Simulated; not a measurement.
Input:

Input:
```yaml
crystal:
  lattice:
    - [3.1194602374, 0.0, 0.0]
    - [-1.5597301187, 2.7015318117, 0.0]
    - [0.0, 0.0, 6.057853805]
  atoms:
    - { symbol: V, position: [0.0, 0.0, 0.0] }
    - { symbol: V, position: [0.0, 0.0, 0.5] }
    - { symbol: S, position: [0.6666666667, 0.3333333333, 0.25] }
    - { symbol: S, position: [0.3333333333, 0.6666666667, 0.75] }
kpoints:
  mp_grid: { grid: [15, 15, 7] }
basis: { xc_grid: 2 }
hamiltonian:
  xc: pbesol
  pseudopotentials: { kind: paw }
scf:
  occupations: { method: gaussian, width: 0.05 }
relax:
  f_tol: 0.002
  max_steps: 60
  cell: { stress_tol: 0.015 }
output: { eigenvalues: true }
```

Output (shortened):

```
Pseudopotential: V, paw, valence charge 13
Pseudopotential: S, paw, valence charge 6
Functional definition: PBEsol
Crystal: 4 atoms, lattice volume = 51.051 Å³
Basis set: ecut = 420 eV, 1005 PW (Γ), exchange–correlation on 48×48×90 points (8 copies of the dense FFT grid, shifted against one another)
Bands: 23, of which v1, the nominal top of the filled ones, is band 19 counted from 1 (18 counted from 0)
Symmetry: 24 space group operations
Space group: P63/mmc (ITA 194), of the structure as read, at distance tolerance 3.7e-5 Å
k-points: 108 of 1575
SCF iter   1: F=—  HF=-7544.560063 eV  |F-HF|=—  |Δ(HF+E_count)|=         —  Δρ=7.77e-3  dr2=2.06e-2  ethr=1.77e-3  ⟨swp⟩=5.4  Hψ=10166  notcnv=0
preconditioner: auto → Kerker (q_TF=auto, 2.597 Å⁻¹)
SCF iter   2: F=—  HF=-7544.554620 eV  |F-HF|=—  |Δ(HF+E_count)|=   5.44e-3  Δρ=3.66e-3  dr2=5.69e-3  ethr=5.43e-5  ⟨swp⟩=2.7  Hψ=5334  notcnv=0  defer=17
SCF iter   3: F=—  HF=-7544.553469 eV  |F-HF|=—  |Δ(HF+E_count)|=   1.15e-3  Δρ=9.47e-4  dr2=3.48e-4  ethr=1.50e-5  ⟨swp⟩=2.0  Hψ=3316  notcnv=0  defer=17
SCF iter   4: F=—  HF=-7544.553350 eV  |F-HF|=—  |Δ(HF+E_count)|=   1.19e-4  Δρ=1.70e-4  dr2=1.13e-5  ethr=9.16e-7  ⟨swp⟩=2.0  Hψ=3684  notcnv=0  defer=17
SCF iter   5: F=—  HF=-7544.553352 eV  |F-HF|=—  |Δ(HF+E_count)|=   1.95e-6  Δρ=3.62e-5  dr2=4.79e-7  ethr=2.98e-8  ⟨swp⟩=2.4  Hψ=3698  notcnv=0  defer=17
SCF iter   6: F=-7544.553352 eV  HF=-7544.553352 eV  |F-HF|=3.04e-8  |Δ(HF+E_count)|=   7.76e-8  Δρ=1.01e-5  dr2=5.17e-8  ethr=2.63e-10  ⟨swp⟩=5.0  Hψ=9310  notcnv=0
SCF 1 converged in 6 iterations: F = -7544.553352 eV  dr2 = 5.17e-8
relax step   1: F+E_penalty+E_count = -7544.55335199 eV  Δ(F+E_penalty+E_count) = +0.000e0 eV  max|allowed force component| = 2.371e-17 eV/Å  Δτ_max = 0.0000 Å  P = -0.032 GPa  Ω = 51.051 Å³  (6 SCF iters, dr2 threshold 1.00e-7 eV, accepted)
Crystal: 4 atoms, lattice volume = 51.026 Å³
iter 1 solved again at ethr=8.19e-8 eV; its pass at ethr=3.10e-3 eV (dr2=3.11e-5 eV) is discarded
SCF iter   1: F=—  HF=-7544.553389 eV  |F-HF|=—  |Δ(HF+E_count)|=         —  Δρ=2.27e-4  dr2=3.07e-5  ethr=8.19e-8  ⟨swp⟩=2.1  Hψ=13992  notcnv=0
preconditioner: auto → Kerker (q_TF=auto, 2.598 Å⁻¹)
SCF iter   2: F=—  HF=-7544.553382 eV  |F-HF|=—  |Δ(HF+E_count)|=   7.04e-6  Δρ=1.16e-4  dr2=1.07e-5  ethr=8.09e-8  ⟨swp⟩=1.2  Hψ=2506  notcnv=0
SCF iter   3: F=—  HF=-7544.553378 eV  |F-HF|=—  |Δ(HF+E_count)|=   4.22e-6  Δρ=3.27e-5  dr2=8.55e-7  ethr=2.82e-8  ⟨swp⟩=2.0  Hψ=3459  notcnv=0
SCF iter   4: F=—  HF=-7544.553377 eV  |F-HF|=—  |Δ(HF+E_count)|=   3.21e-7  Δρ=1.11e-5  dr2=5.27e-8  ethr=2.25e-9  ⟨swp⟩=2.0  Hψ=3619  notcnv=0
iter 5 did not close the SCF: its close was put off for the readings that it lacked (scf_convergence_deferred on its scf_iter line)
SCF iter   5: F=-7544.553377 eV  HF=-7544.553377 eV  |F-HF|=4.14e-10  |Δ(HF+E_count)|=   9.79e-9  Δρ=3.85e-6  dr2=3.67e-9  ethr=1.39e-10  ⟨swp⟩=2.5  Hψ=3869  notcnv=0
SCF iter   6: F=-7544.553377 eV  HF=-7544.553377 eV  |F-HF|=1.64e-11  |Δ(HF+E_count)|=  8.37e-11  Δρ=5.17e-7  dr2=9.27e-11  ethr=9.67e-12  ⟨swp⟩=1.9  Hψ=6415  notcnv=0
SCF 2 converged in 6 iterations: F = -7544.553377 eV  dr2 = 9.27e-11
relax step   2: F+E_penalty+E_count = -7544.55337737 eV  Δ(F+E_penalty+E_count) = -2.538e-5 eV  max|allowed force component| = 5.378e-17 eV/Å  Δτ_max = 0.0000 Å  P = +0.006 GPa  Ω = 51.026 Å³  energy of the carried Pulay correction = +6.132e-6 eV  (6 SCF …
Crystal: 4 atoms, lattice volume = 51.034 Å³
iter 1 solved again at ethr=1.12e-8 eV; its pass at ethr=3.10e-3 eV (dr2=4.24e-6 eV) is discarded
SCF iter   1: F=—  HF=-7544.553388 eV  |F-HF|=—  |Δ(HF+E_count)|=         —  Δρ=8.45e-5  dr2=4.20e-6  ethr=1.12e-8  ⟨swp⟩=2.1  Hψ=14026  notcnv=0
preconditioner: auto → Kerker (q_TF=auto, 2.597 Å⁻¹)
SCF iter   2: F=—  HF=-7544.553388 eV  |F-HF|=—  |Δ(HF+E_count)|=   2.27e-7  Δρ=4.32e-5  dr2=1.45e-6  ethr=1.11e-8  ⟨swp⟩=1.1  Hψ=2501  notcnv=0
SCF iter   3: F=—  HF=-7544.553387 eV  |F-HF|=—  |Δ(HF+E_count)|=   5.75e-7  Δρ=1.18e-5  dr2=1.12e-7  ethr=3.81e-9  ⟨swp⟩=2.0  Hψ=3477  notcnv=0
iter 4 did not close the SCF: its close was put off for the readings that it lacked (scf_convergence_deferred on its scf_iter line)
SCF iter   4: F=-7544.553387 eV  HF=-7544.553387 eV  |F-HF|=4.45e-9  |Δ(HF+E_count)|=   4.25e-8  Δρ=4.04e-6  dr2=6.92e-9  ethr=2.94e-10  ⟨swp⟩=2.0  Hψ=3622  notcnv=0
iter 5 did not close the SCF: its close was put off for the readings that it lacked (scf_convergence_deferred on its scf_iter line)
SCF iter   5: F=-7544.553387 eV  HF=-7544.553387 eV  |F-HF|=6.64e-11  |Δ(HF+E_count)|=   1.28e-9  Δρ=1.42e-6  dr2=5.05e-10  ethr=1.82e-11  ⟨swp⟩=2.4  Hψ=3842  notcnv=0
SCF iter   6: F=-7544.553387 eV  HF=-7544.553387 eV  |F-HF|=4.55e-12  |Δ(HF+E_count)|=  1.27e-11  Δρ=1.88e-7  dr2=1.20e-11  ethr=1.33e-12  ⟨swp⟩=1.1  Hψ=5869  notcnv=0
SCF 3 converged in 6 iterations: F = -7544.553387 eV  dr2 = 1.20e-11
relax step   3: F+E_penalty+E_count = -7544.55338744 eV  Δ(F+E_penalty+E_count) = -1.007e-5 eV  max|allowed force component| = 8.558e-17 eV/Å  Δτ_max = 0.0000 Å  P = -0.003 GPa  Ω = 51.034 Å³  energy of the carried Pulay correction = +4.187e-6 eV  (6 SCF …
Crystal: 4 atoms, lattice volume = 51.034 Å³
iter 1 solved again at ethr=4.25e-8 eV; its pass at ethr=3.10e-3 eV (dr2=1.62e-5 eV) is discarded
SCF iter   1: F=—  HF=-7544.553387 eV  |F-HF|=—  |Δ(HF+E_count)|=         —  Δρ=8.07e-7  dr2=4.73e-11  ethr=4.25e-8  ⟨swp⟩=3.1  Hψ=17213  notcnv=0
preconditioner: auto → Kerker (q_TF=auto, 2.597 Å⁻¹)
SCF iter   2: F=—  HF=-7544.553384 eV  |F-HF|=—  |Δ(HF+E_count)|=   2.36e-6  Δρ=4.39e-7  dr2=2.53e-11  ethr=1.00e-12  ⟨swp⟩=3.2  Hψ=6226  notcnv=0
SCF iter   3: F=—  HF=-7544.553384 eV  |F-HF|=—  |Δ(HF+E_count)|=  1.82e-11  Δρ=1.93e-7  dr2=4.44e-12  ethr=1.00e-12  ⟨swp⟩=1.0  Hψ=2484  notcnv=0
iter 4 did not close the SCF: its close was put off for the readings that it lacked (scf_convergence_deferred on its scf_iter line)
SCF iter   4: F=-7544.553384 eV  HF=-7544.553384 eV  |F-HF|=0.00e0  |Δ(HF+E_count)|=  6.37e-12  Δρ=3.59e-8  dr2=4.22e-13  ethr=1.00e-12  ⟨swp⟩=1.0  Hψ=2484  notcnv=0
iter 5 did not close the SCF: its close was put off for the readings that it lacked (scf_convergence_deferred on its scf_iter line)
SCF iter   5: F=-7544.553384 eV  HF=-7544.553384 eV  |F-HF|=2.73e-12  |Δ(HF+E_count)|=    0.00e0  Δρ=1.30e-8  dr2=7.49e-14  ethr=1.00e-12  ⟨swp⟩=1.0  Hψ=2484  notcnv=0
iter 6 did not close the SCF: its close was put off for the readings that it lacked (scf_convergence_deferred on its scf_iter line)
SCF iter   6: F=-7544.553384 eV  HF=-7544.553384 eV  |F-HF|=1.82e-12  |Δ(HF+E_count)|=  9.09e-13  Δρ=2.90e-9  dr2=2.08e-15  ethr=1.00e-12  ⟨swp⟩=1.0  Hψ=2484  notcnv=0
iter 7 did not close the SCF: its close was put off for the readings that it lacked (scf_convergence_deferred on its scf_iter line)
SCF iter   7: F=-7544.553384 eV  HF=-7544.553384 eV  |F-HF|=1.82e-12  |Δ(HF+E_count)|=    0.00e0  Δρ=7.00e-10  dr2=1.73e-16  ethr=1.00e-12  ⟨swp⟩=1.0  Hψ=2484  notcnv=0
SCF iter   8: F=-7544.553384 eV  HF=-7544.553384 eV  |F-HF|=9.09e-13  |Δ(HF+E_count)|=  1.82e-12  Δρ=2.36e-10  dr2=1.59e-17  ethr=1.00e-12  ⟨swp⟩=1.2  Hψ=5430  notcnv=0
SCF 4 converged in 8 iterations: F = -7544.553384 eV  dr2 = 1.59e-17
relax step   4: F+E_penalty+E_count = -7544.55338423 eV  Δ(F+E_penalty+E_count) = +3.214e-6 eV  max|allowed force component| = 7.806e-17 eV/Å  Δτ_max = 0.0000 Å  P = -0.003 GPa  Ω = 51.034 Å³  stress off target by 4.41e-3 GPa  SCF on the basis re-selected at …
basis re-selected at this cell: Δ(F+E_penalty+E_count) = +3.214e-6 eV, ΔP =  0.000 GPa vs the last step
the relaxation is at rest under the 24 symmetry operations that the run kept from its start: a minimum is not shown …
SCF converged after 8 iterations
Stability not checked: this state was not tested for a lower state beside it, because too few of the mixer's solves of this state at the end of the SCF gave a …
Free energy (F): -7544.553384 eV
Harris-Foulkes:  -7544.553384 eV  (|F-HF|=9.09e-13)
Internal energy: -7544.549671 eV  (E = F + TS)
E sigma→0 (E₀):  -7544.551527 eV
Entropy (-TS):   -0.003714 eV (-0.928 meV/atom)
Fermi energy:    16.039521 eV
--- Per-component energies (eV) ---
  E_band       = -244.187563
  E_kinetic    = 901.124350
  E_local      = -2215.320375  (includes V_loc(G=0)·N_el)
  E_nonlocal   = -29.963128
  E_hartree    = 1010.583534
  E_xc         = -456.813096
  E_vxc        = -512.078187  (∫ρ·V_xc dr)
  E_paw        = -3343.982474  (= ΣΔE_a)
  E_vpaw       = -409.117821  (= ΣTr[D̂ρ^β])
  E_aug_tail   = 0.000531  (compensation charges beyond the density's cutoff)
  E_ewald      = -3410.602268
  E_core_change = 0.423257  (= ΣΔE_core)
  E_smearing   = -0.003714  (= −TS)
  E_closure    =  0.000000  (closes the sum)
  Σ components = -7544.553384   (vs F -7544.553384, Δ=0.00e0)
  [band-id]    e_kinetic+e_local+e_nonlocal+2·e_hartree+e_vxc+e_vpaw+e_augmentation_tail = -244.187563   (vs E_band -244.187563, Δ=-1.65e-7)
--- Forces (eV/Å), atoms counted from 1 ---
  atom   1  V      0.00000000     0.00000000     0.00000000
  atom   2  V      0.00000000     0.00000000     0.00000000
  atom   3  S      0.00000000     0.00000000     0.00000000
  atom   4  S      0.00000000     0.00000000     0.00000000
  max |Σ_I F_I| component: 2.31e-18 eV/Å
--- Stress (GPa, compression-positive) ---
       -0.002790       0.000000       0.000000
        0.000000      -0.002790       0.000000
        0.000000       0.000000      -0.004407
  P = ⅓ Tr σ = -0.0033 GPa (-0.033 kbar)
--- Band table (eV; the first three rows and the last of 108) ---
  k-point 0: bands = ["-48.3221", "-48.3054", "-22.5193", "-22.3161", "-22.2226", "-22.2226", "-22.2043", "-22.2043", "-0.8189", "0.8663", "7.1471", "11.6671", "11.6671", "12.6620", "12.9271", "14.6746", "14.6746", "14.8667", "14.8667", "15.1186", "15.1186", …
  k-point 1: bands = ["-48.3213", "-48.3062", "-22.5094", "-22.3263", "-22.2217", "-22.2217", "-22.2052", "-22.2052", "-0.7543", "0.7517", "7.3594", "11.7362", "11.7362", "11.8532", "13.6154", "14.0070", "14.0070", "15.1673", "15.1673", "15.5281", "15.5281", …
  k-point 2: bands = ["-48.3190", "-48.3086", "-22.4815", "-22.3549", "-22.2191", "-22.2191", "-22.2077", "-22.2077", "-0.5666", "0.4579", "7.9431", "10.8316", "11.9421", "11.9421", "13.3267", "13.3267", "14.3354", "15.3075", "15.3075", "15.8969", "15.8969", …
  k-point 107: bands = ["-48.2916", "-48.2882", "-22.3940", "-22.3546", "-22.3506", "-22.3506", "-22.3431", "-22.3431", "1.9115", "1.9115", "8.7581", "8.7581", "9.1749", "9.6283", "10.2341", "10.2341", "14.8382", "14.8382", "16.6875", "16.8954", "17.0274", "17.0274", "17.4735"]
--- Relaxed structure (3 steps of the walk, 3 accepted, 1 SCFs on fresh bases) ---
  F+E_penalty+E_count = -7544.55338423 eV   max|allowed force component| = 7.806e-17 eV/Å   (the final SCF, on the basis selected at the relaxed cell)
  cell:  # Å, volume = 51.0345 Å³
    - [3.117971687709128, 0.0, 0.0]
    - [-1.558985843854564, 2.7002426898367453, 0.0]
    - [0.0, 0.0, 6.061622317356772]
  atoms:
    - { symbol: V, position: [0.0, 0.0, 0.0] }
    - { symbol: V, position: [0.0, 0.0, 0.5] }
    - { symbol: S, position: [0.6666666666666666, 0.3333333333333333, 0.25] }
    - { symbol: S, position: [0.3333333333333333, 0.6666666666666666, 0.7500000000000001] }
```

Cost: very roughly 20 core-seconds on shared cores.

Space group P6_3/mmc (NiAs type). The first step of the workflow began from a Materials Project structure, measured or hypothetical; the Crystallography Open Database files this formula in space group No. 194, but the cells were not matched. Its standing as an ambient phase is unchecked. The PBEsol relaxation kept the symmetry of its start; its stability against distortions is not shown here. The run is not spin-polarised.

Potentials: the later of the program's two PAW sets.

The program is a plane-wave DFT code.
